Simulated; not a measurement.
PdCl₂ in space group Pnnm (No. 58; Pd on 2b, Cl on 4g) at seven volumes, LDA (plane waves, PAW), shape and atoms relaxed at each. One row is withheld.

| V (Å³/atom) | P (GPa) | gap on the k-mesh (eV) |
|---|---|---|
| 18.914 | 2.63 | 0.54 |
| 19.538 | 1.50 | 0.53 |
| 20.161 | 0.68 | 0.52 |
| 20.785 | 0.00 | 0.54 |
| 21.408 | -0.47 | 0.57 |
| 22.032 | ? | ? |
| 22.655 | -1.06 | 0.59 |

Problem. Fit the shown pressures and predict the withheld one.

Solution. P = (3/2)B₀(x^(7/2) − x^(5/2))[1 + (3/4)(B′ − 4)(x − 1)] with x = (V₀/V)^(2/3). Least squares on the six rows gives V₀ = 20.798 Å³/atom, B₀ = 18.5 GPa, B′ = 8.87. At V = 22.032, x = 0.9623 and P = -0.82 GPa. The run itself gave -0.82 GPa.

Problem. Do the same for the gap.

Solution. A parabola in y = ln(V/V₀) gives E_g = 0.54 + (0.4)y + (3)y² eV; at y = 0.0576 that is 0.57 eV. The run gave 0.56 eV.

The first step of the workflow began from a Materials Project structure, measured or hypothetical; the Crystallography Open Database files this formula in space group No. 58, but the cells were not matched. Its standing as an ambient phase is unchecked. The cell was relaxed with LDA under the symmetry of its start; its stability against distortions is not shown here. The run is not spin-polarised. A crystal of weakly bound chains computed without a dispersion correction: the cell and the soft elastic constants depend strongly on that. Spin–orbit coupling is left out wherever it is not named.

Potentials: the later of the program's two PAW sets.
